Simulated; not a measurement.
Starting structure, N put at a hollow Ag-Ag-Ag site (Ag, P6_3/mmc (No. 194), (0 0 1) face):

```
CELL_PARAMETERS angstrom
2.90370 0.00000 0.00000
-1.45185 2.51467 0.00000
0.00000 0.00000 28.49569
ATOMIC_POSITIONS crystal
Ag 0.66667 0.33333 0.29829
Ag 0.33333 0.66667 0.38160
Ag 0.66667 0.33333 0.46418
Ag 0.33333 0.66667 0.54675
Ag 0.66667 0.33333 0.63030
N 0.00000 0.00000 0.67873
```

Computed with an electronic-structure code, DFT r2SCAN, scalar-relativistic, plane waves, PAW. Plane waves to 500 eV, a k mesh through Γ of 12×12×1 on the computed 6-atom cell and Gaussian smearing (0.10 eV); no spin polarisation. The cell repeats along c with a dipole correction in the vacuum.

Atoms 1, 2 (counted from 1) are held. The cell is fixed. Force threshold 0.03 eV/Å.

(1) Where does it end?

The end is the local minimum or symmetric point that this start leads to.

## Answers

(1) The energy falls by 0.078 eV in 5 steps, to:

```xyz
6
Lattice="2.9037 0.0000 0.0000 -1.4518 2.5147 0.0000 0.0000 0.0000 28.4957" Properties=species:S:1:pos:R:3 pbc="T T T"
Ag    1.4518    0.8382    8.5000
Ag    0.0000    1.6764   10.8739
Ag    1.4518    0.8382   13.2305
Ag    0.0000    1.6764   15.5997
Ag    1.4518    0.8382   18.0146
N     0.0000    0.0000   19.2397
```

The reference crystal is a form of Ag, which isn't its usual structure.

Cost: 1 run of about 2.3 core-minutes, on Intel Xeon 6975P-C (Granite Rapids) (shared hosts).